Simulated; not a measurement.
Input file for the program:

Input:
```yaml
crystal:
  lattice:
    - [3.1327403175, 0.0, 0.0]
    - [-1.5663701587, 2.7130326984, 0.0]
    - [0.0, 0.0, 3.4886833443]
  atoms:
    - { symbol: Zr, position: [0.0, 0.0, 0.0] }
    - { symbol: B, position: [0.3333333333, 0.6666666667, 0.5] }
    - { symbol: B, position: [0.6666666667, 0.3333333333, 0.5] }
kpoints:
  mp_grid: { grid: [15, 15, 12] }
  band_path:
    path:
      - [[0.0, 0.0, 0.0], [0.5, 0.0, 0.0], [0.3333333333, 0.3333333333, 0.0], [0.0, 0.0, 0.0], [0.0, 0.0, 0.5], [0.5, 0.0, 0.5], [0.3333333333, 0.3333333333, 0.5], [0.0, 0.0, 0.5]]  # Γ-M-K-Γ-A-L-H-A
      - [[0.5, 0.0, 0.5], [0.5, 0.0, 0.0]]  # L-M
      - [[0.3333333333, 0.3333333333, 0.5], [0.3333333333, 0.3333333333, 0.0]]  # H-K
    npoints: 12
basis: { xc_grid: 2 }
hamiltonian:
  xc: lda
  pseudopotentials: { kind: paw }
scf:
  n_extra_bands: 8
  convergence: { dr2_threshold: 0.0000000001 }
  occupations: { method: gaussian, width: 0.05 }
checkpoint: { write: metal.run }
output:
  forces: true
  stress: true
  eigenvalues: true
  cutoff_correction: 700 eV
  dos:
    e_range: [-15.0, 12.0]
    de: 0.05
    nscf_kmesh: { grid: [23, 23, 18] }
    projected: { site_lists: { cell: [B, Zr] } }
```

Output (shortened):

```
Pseudopotential: Zr, paw, valence charge 12
Pseudopotential: B, paw, valence charge 3
Functional definition: SPW92
Crystal: 3 atoms, lattice volume = 29.651 Å³
Basis set: ecut = 420 eV, 563 PW (Γ), exchange–correlation on 48×48×48 points (8 copies of the dense FFT grid, shifted against one another)
Bands: 17, of which v1, the nominal top of the filled ones, is band 9 counted from 1 (8 counted from 0)
Symmetry: 24 space group operations
Space group: P6/mmm (ITA 191), of the structure as read, at distance tolerance 3.1e-5 Å
k-points: 189 of 2700
SCF iter   1: F=—  HF=-4380.276044 eV  |F-HF|=—  |Δ(HF+E_count)|=         —  Δρ=5.10e-3  dr2=5.12e-3  ethr=1.77e-3  ⟨swp⟩=5.2  Hψ=15171  notcnv=0  defer=120
preconditioner: auto → none
SCF iter   2: F=—  HF=-4380.275534 eV  |F-HF|=—  |Δ(HF+E_count)|=   5.10e-4  Δρ=3.18e-3  dr2=2.97e-3  ethr=2.85e-5  ⟨swp⟩=1.0  Hψ=4725  notcnv=0  defer=250
SCF iter   3: F=—  HF=-4380.274844 eV  |F-HF|=—  |Δ(HF+E_count)|=   6.90e-4  Δρ=6.18e-4  dr2=5.91e-5  ethr=1.65e-5  ⟨swp⟩=2.7  Hψ=4233  notcnv=0  defer=250
SCF iter   4: F=—  HF=-4380.274827 eV  |F-HF|=—  |Δ(HF+E_count)|=   1.70e-5  Δρ=1.55e-4  dr2=6.92e-6  ethr=3.28e-7  ⟨swp⟩=2.3  Hψ=4378  notcnv=0  defer=250
SCF iter   5: F=—  HF=-4380.274825 eV  |F-HF|=—  |Δ(HF+E_count)|=   1.67e-6  Δρ=1.59e-5  dr2=5.39e-8  ethr=3.85e-8  ⟨swp⟩=2.0  Hψ=4359  notcnv=0  defer=250
SCF iter   6: F=—  HF=-4380.274825 eV  |F-HF|=—  |Δ(HF+E_count)|=   5.06e-7  Δρ=2.61e-6  dr2=1.71e-9  ethr=3.00e-10  ⟨swp⟩=2.1  Hψ=4328  notcnv=0  defer=250
SCF iter   7: F=-4380.274825 eV  HF=-4380.274825 eV  |F-HF|=2.64e-11  |Δ(HF+E_count)|=  2.74e-10  Δρ=6.07e-7  dr2=6.20e-11  ethr=1.00e-12  ⟨swp⟩=8.5  Hψ=13486  notcnv=0
SCF 1 converged in 7 iterations: F = -4380.274825 eV  dr2 = 6.20e-11
NSCF: frozen V_eff on 111 k-points
NSCF: frozen V_eff on 560 k-points
SCF converged after 7 iterations
Free energy (F): -4380.274825 eV
Harris-Foulkes:  -4380.274825 eV  (|F-HF|=2.64e-11)
Internal energy: -4380.274489 eV  (E = F + TS)
E sigma→0 (E₀):  -4380.274657 eV
Entropy (-TS):   -0.000336 eV (-0.112 meV/atom)
Estimated correction to a cutoff of 700 eV: -0.004435 eV
Fermi energy:    16.120337 eV
--- Per-component energies (eV) ---
  E_band       = -17.769201
  E_kinetic    = 439.265555
  E_local      = -544.813536  (includes V_loc(G=0)·N_el)
  E_nonlocal   = 106.120258
  E_hartree    = 171.794930
  E_xc         = -228.663974
  E_vxc        = -272.261898  (∫ρ·V_xc dr)
  E_paw        = -2994.262525  (= ΣΔE_a)
  E_vpaw       = -89.669586  (= ΣTr[D̂ρ^β])
  E_aug_tail   = 0.000016  (compensation charges beyond the density's cutoff)
  E_ewald      = -1330.177283
  E_core_change = 0.462069  (= ΣΔE_core)
  E_smearing   = -0.000336  (= −TS)
  E_closure    = 0.000000  (closes the sum)
  Σ components = -4380.274825   (vs F -4380.274825, Δ=0.00e0)
  [band-id]    e_kinetic+e_local+e_nonlocal+2·e_hartree+e_vxc+e_vpaw+e_augmentation_tail = -17.769330   (vs E_band -17.769201, Δ=-1.29e-4)
--- Forces (eV/Å), atoms counted from 1 ---
  atom   1  Zr     0.00000000     0.00000000     0.00000000
  atom   2  B      0.00000000     0.00000000     0.00000000
  atom   3  B      0.00000000     0.00000000     0.00000000
  max |Σ_I F_I| component: 3.70e-17 eV/Å
--- Stress (GPa, compression-positive) ---
        0.012893       0.000000       0.000000
        0.000000       0.012893       0.000000
        0.000000       0.000000       0.007721
  P = ⅓ Tr σ = 0.0112 GPa (0.112 kbar)
--- Band table (eV; the first three rows and the last of 189) ---
  k-point 0: bands = ["-32.2475", "-10.5149", "-9.8917", "-9.8917", "3.3859", "13.4257", "13.4257", "13.4553", "13.8527", "19.6666", "19.6666", "20.4627", "20.4627", "21.3593", "21.4201", "21.4201", "24.1123"]
  k-point 1: bands = ["-32.2460", "-10.5448", "-9.8897", "-9.8897", "3.4974", "12.7538", "13.4931", "13.4931", "14.5228", "19.0859", "19.0859", "20.2377", "20.2377", "21.3522", "22.1611", "22.1611", "24.0980"]
  k-point 2: bands = ["-32.2416", "-10.6251", "-9.8841", "-9.8841", "3.8166", "11.8516", "13.6931", "13.6931", "15.3543", "18.2125", "18.2125", "19.6435", "19.6435", "21.3328", "23.5040", "23.5040", "24.0599"]
  k-point 188: bands = ["-32.0715", "-10.6213", "-10.5759", "-10.5759", "7.3439", "7.3439", "11.2081", "13.4831", "13.4831", "20.3900", "22.5223", "22.5223", "22.9780", "22.9780", "23.1330", "25.6781", "25.6781"]
```

Cost: about 22 core-seconds (a rough figure) on shared cores.

Symmetry was held in the LDA relaxation; of distortions, only those at the zone centre were tested. No spin polarisation was allowed. Scalar-relativistic: spin–orbit coupling is off unless named, which matters more the heavier the elements.

Potentials: the later of the program's two PAW sets.

The program is a plane-wave DFT code.
